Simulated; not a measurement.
Be3Al:
```yaml
crystal:
  lattice:
    - [3.47947, 0.00000, 0.00000]
    - [0.00000, 3.47947, 0.00000]
    - [0.00000, 0.00000, 3.47947]
  atoms:
    - { symbol: Be, position: [0.00000, 0.50000, 0.50000] }
    - { symbol: Be, position: [0.50000, 0.50000, 0.00000] }
    - { symbol: Be, position: [0.50000, 0.00000, 0.50000] }
    - { symbol: Al, position: [0.00000, 0.00000, 0.00000] }
```

Relaxed with PBE. Special points in fractions of this cell's reciprocal vectors: Γ (0.000, 0.000, 0.000); X (0.000, 0.500, 0.000); M (0.500, 0.500, 0.000); R (0.500, 0.500, 0.500).

Task: List the band energies nearest the Fermi level at these points for the unnamed program at the PBE level (PAW).

Result: In eV from the Fermi level; about four levels below and three above (degenerate sets whole), none deeper than 8.9 eV; points with the same levels are listed once.

| k | below | above |
|---|---|---|
| Γ | -2.24 -2.24 -2.24 | 1.54 1.54 2.54 |
| X | -8.90 -7.98 | 0.41 0.41 0.88 0.88 |
| M | -6.62 -5.73 -5.73 -5.38 | 2.85 2.85 3.91 |
| R | -2.23 -1.26 -1.26 -1.26 | 12.80 12.80 12.80 |

Space group Pm-3m (Cu3Au type). A made-up cell: these elements were put on the sites of a structure type; neither database checked (COD, Materials Project) lists it. Whether it is the stable phase at ambient conditions was not checked. The PBE relaxation kept the symmetry of its start; its stability against distortions is not shown here.

Potentials: the earlier of the program's two PAW sets.
